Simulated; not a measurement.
**Stress against strain in NaHF2**

```
CELL_PARAMETERS angstrom
1.72845 0.99792 4.63887
-1.72845 0.99792 4.63887
0.00000 -1.99584 4.63887
ATOMIC_POSITIONS crystal
Na 0.00000 0.00000 0.00000
H 0.50000 0.50000 0.50000
F 0.41000 0.41000 0.41000
F 0.59000 0.59000 0.59000
```

Atom numbers follow the list: Na1, H2, F3, F4.

The cell comes from COD entry 1010284, which wasn't checked; take it as a given geometry. It is an old determination, and later ones may differ.

The calculation used an electronic-structure code, DFT, LDA, all-electron LAPW, scalar-relativistic.

Sampling and basis: a Γ-centred 10×10×10 k mesh, Fermi–Dirac smearing of 0.02 eV, basis error target 1 meV/atom, no spin polarisation.

The strain is applied along the Cartesian axes of the cell as listed (the other components stay zero). Fractional coordinates are held (clamped ions).

σ is the change of stress from the unstrained cell, whose pressure is -6.98 GPa (positive in compression); in σ tension is positive, so slopes are stress–strain coefficients at that pressure.

Only quantities that a quadratic follows smoothly over the whole series are listed; rougher ones are left out.

```csv
εzz,σzz (GPa),σxx (GPa)
-0.0200,-3.37,-0.34
0.0000,0.00,0.00
0.0100,1.48,0.15
0.0200,2.85,0.29
```

Fit the series and read off the stiffness at zero strain.

Least-squares fits y = p0 + p1 x + p2 x² to the rows give σzz (GPa): p1 = 155, p2 = -640; σxx (GPa): p1 = 15.7, p2 = -61. So C33 = 155 GPa and C13 = 16 GPa, for these axes.

One run, at εzz = -0.0100, is withheld. Predict its row.

The fits give -1.62, -0.16; the run gave -1.61, -0.16.

Cost: 5 timed runs behind this (inputs of 4 atoms) needed 58 s to 1.8 min of wall time each (median 60 s), on one thread of Arm Neoverse V1 or Arm Neoverse V2. Launch command: `dft run input.yaml --threads 1 --pin off --max-ram 4096MiB --backend cpu --events-out ev --progress --plain --runs-dir out`. The hosts were shared, so the times are rough. The program was a development build.
